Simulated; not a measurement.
Given:

Ce2CuSi3:
```cif
data_Ce2CuSi3
_chemical_formula_sum 'Ce2 Si3 Cu1'
_space_group_name_H-M_alt 'P 1'
_space_group_IT_number 1
_cell_length_a 4.08310
_cell_length_b 4.08310
_cell_length_c 8.08065
_cell_angle_alpha 90.000
_cell_angle_beta 90.000
_cell_angle_gamma 120.000
loop_
_space_group_symop_operation_xyz
  'x, y, z'
loop_
_atom_site_label
_atom_site_type_symbol
_atom_site_fract_x
_atom_site_fract_y
_atom_site_fract_z
_atom_site_occupancy
Ce1 Ce 0.33333 0.66667 0.75224 1
Ce2 Ce 0.33333 0.66667 0.24776 1
Si1 Si 0.66667 0.33333 0.00000 1
Si2 Si 0.00000 0.00000 0.50000 1
Si3 Si 0.00000 0.00000 0.00000 1
Cu1 Cu 0.66667 0.33333 0.50000 1
```

This is the r²SCAN-relaxed structure.

### Question
All from r²SCAN in a plane-wave PAW code, unless another level is named. Predict the electronic character.

### Answer
metallic (no gap).

### Question
Next, the density of states at the Fermi level?

### Answer
0.86 states/eV per atom (mean over ±0.08 eV).

### Question
Predict the formation energy from the elements (no fitted shifts).

### Answer
-0.67 eV/atom.

Space group P-6m2. The workflow started from a Materials Project entry (that database holds measured and hypothetical structures alike); the Crystallography Open Database copy checked does not list it. With Si and Cu taken as one species the cell has the higher symmetry P6/mmm, so it may be an ordered model of a mixed-site phase. Whether it is the stable phase at ambient conditions was not checked. The r²SCAN relaxation kept the symmetry of its start; its stability against distortions is not shown here. No spin polarisation was allowed. The 4f shell is in the valence. No Hubbard U is applied. The references are the lowest solids computed at this level, not always the standard phases. Spin–orbit coupling is left out wherever it is not named.

Potentials: the later of the program's two PAW sets.
